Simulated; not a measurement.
# Property card for ZrO2

ZrO2:
```yaml
crystal:
  lattice:
    - [10.20614, 0.00000, 0.00000]
    - [0.00000, 3.42690, 0.00000]
    - [0.00000, 0.00000, 3.76608]
  atoms:
    - { symbol: Zr, position: [0.88112, 0.75000, 0.75048] }
    - { symbol: Zr, position: [0.11888, 0.25000, 0.24952] }
    - { symbol: Zr, position: [0.61888, 0.25000, 0.25048] }
    - { symbol: Zr, position: [0.38112, 0.75000, 0.74952] }
    - { symbol: O, position: [0.21653, 0.75000, 0.40478] }
    - { symbol: O, position: [0.78347, 0.25000, 0.59522] }
    - { symbol: O, position: [0.28347, 0.25000, 0.90478] }
    - { symbol: O, position: [0.71653, 0.75000, 0.09522] }
    - { symbol: O, position: [0.47440, 0.75000, 0.25991] }
    - { symbol: O, position: [0.52560, 0.25000, 0.74009] }
    - { symbol: O, position: [0.02560, 0.25000, 0.75991] }
    - { symbol: O, position: [0.97440, 0.75000, 0.24009] }
```

Space group Pnma (No. 62); conventional cell a = 10.2061 Å, b = 3.4269 Å, c = 3.7661 Å, α = β = γ = 90.00°.

Method: the unnamed program at the LDA level (PAW). The cell and atoms are relaxed at this level. Other levels are named where they apply.

**Cell and energy**

```json
{
  "volume_per_atom": "10.98 Å³",
  "density": "6.21 g/cm³",
  "Formation energy from the elements (no fitted shifts)": "-3.60 eV/atom"
}
```

**Electronic structure**

```json
{
  "band_gap": "3.39 eV (indirect)",
  "valence_band_maximum": "on the Γ–X line, 12 % of the way from Γ (k = -0.062, 0.000, 0.000 in fractions of the reciprocal vectors)",
  "conduction_band_minimum": "off the standard path, at k = (0.484, 0.305, 0.000) in fractions of the reciprocal vectors",
  "smallest_direct_gap_on_the_standard_path": "3.68 eV"
}
```

**Mechanics**

```json
{
 "Elastic constants (relaxed ions, GPa)": "C11 = 384, C22 = 392, C33 = 322, C12 = 134, C13 = 197, C23 = 269, C44 = 161, C55 = 106, C66 = 95.4",
 "mechanical_stability": "stable (all eigenvalues of C positive)",
 "hill_bulk_and_shear_moduli": "254 and 92.4 GPa",
 "Young's modulus": "247 GPa",
 "Poisson's ratio": "0.34",
 "debye_temperature_from_the_elastic_constants": "580 K"
}
```

**Dielectric response**

```json
{
  "Electronic dielectric constant ε∞ (DFPT)": "5.34 (xx), 5.60 (yy), 5.50 (zz)",
  "Static dielectric constant ε0 (ions relaxed, cell fixed)": "20.9 (xx), 24.7 (yy), 24.3 (zz)",
  "Born charges (a third of the trace)": "Zr +5.38, O -2.74 to -2.64 e"
}
```

**Phonons**

```json
{
  "Highest zone-centre frequency (without LO–TO term)": "740 cm⁻¹",
  "zone_centre_stability": "no imaginary mode at Γ",
  "dynamical_stability_on_the_path": "stable (no imaginary branch)",
  "zero_point_energy": "70.3 meV/atom",
  "Vibrational entropy at 300 K": "17.1 J/(K·mol of atoms)"
}
```

The first step of the workflow began from a Materials Project structure, measured or hypothetical; the Crystallography Open Database copy checked does not list it. It is not the phase usual at ambient conditions (space group No. 14). Symmetry was held in the LDA relaxation. The run is not spin-polarised. The references are the lowest solids computed at this level, not always the standard phases (solids in place of the gases). Spin–orbit coupling is left out wherever it is not named.

Potentials: the later of the program's two PAW sets.
